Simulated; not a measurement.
Ba₂ZnN₂ in space group I4/mmm (No. 139; Ba on 4e, Zn on 2a, N on 4e) at seven volumes, PBE (plane waves, PAW), shape and atoms relaxed at each. One row is withheld.

```tsv
V (Å³/atom)	P (GPa)
20.796	6.07
21.481	?
22.167	1.68
22.853	0.00
23.538	-1.39
24.224	-2.53
24.909	-3.45
```

Problem. Fit the shown pressures and predict the withheld one.

Solution. P = (3/2)B₀(x^(7/2) − x^(5/2))[1 + (3/4)(B′ − 4)(x − 1)] with x = (V₀/V)^(2/3). Least squares on the six rows gives V₀ = 22.853 Å³/atom, B₀ = 50.3 GPa, B′ = 5.22. At V = 21.481, x = 1.0421 and P = 3.66 GPa. The run itself gave 3.68 GPa.

The workflow started from an entry of the Crystallography Open Database (COD). Its standing as an ambient phase is unchecked. The cell was relaxed with PBE under the symmetry of its start; whether a distortion lowers the energy is not shown. Spin–orbit coupling is left out wherever it is not named.

Potentials: the later of the program's two PAW sets.
